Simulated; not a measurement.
A plane-wave DFT run (scalar-relativistic PAW potentials unless the input names others): input and command.

```yaml
crystal:
  lattice:
    - [4.726029842, 0.0, 0.0]
    - [0.0, 4.726029842, 0.0]
    - [0.0, 0.0, 4.7180658541]
  atoms:
    - { symbol: Na, position: [0.0, 0.0, 0.0] }
    - { symbol: Hg, position: [0.0, 0.5, 0.5] }
    - { symbol: Hg, position: [0.5, 0.0, 0.5] }
    - { symbol: Hg, position: [0.5, 0.5, 0.0] }
basis:
  ecutwfc: 420
kpoints:
  mp_grid: { grid: [10, 10, 10] }
hamiltonian:
  xc: pbe
scf:
  occupations: { method: gaussian, width: 0.1 }
  max_iter: 75
output:
  forces: true
  eigenvalues: true
  stress: true
accuracy: 2.5
```

```bash
dft run input.yaml --threads 1 --pin off --max-ram 2560MiB --backend cpu --events-out ev --progress --plain --runs-dir out
```

**Question.** Will this input run?

**Answer.** The program refuses it, because of a value of the wrong type (accuracy: not typed → 2.5). Without that key it is accepted.

Abridged log:
```
Error: YAML parse error: error: line 24 column 1: unknown variant `2.5`, expected one of low, medium, high
  --> <input>:24:1
   |
22 |   eigenvalues: true
23 |   stress: true
24 | accuracy: 2.5
   | ^ unknown variant `2.5`, expected one of low, medium, high
```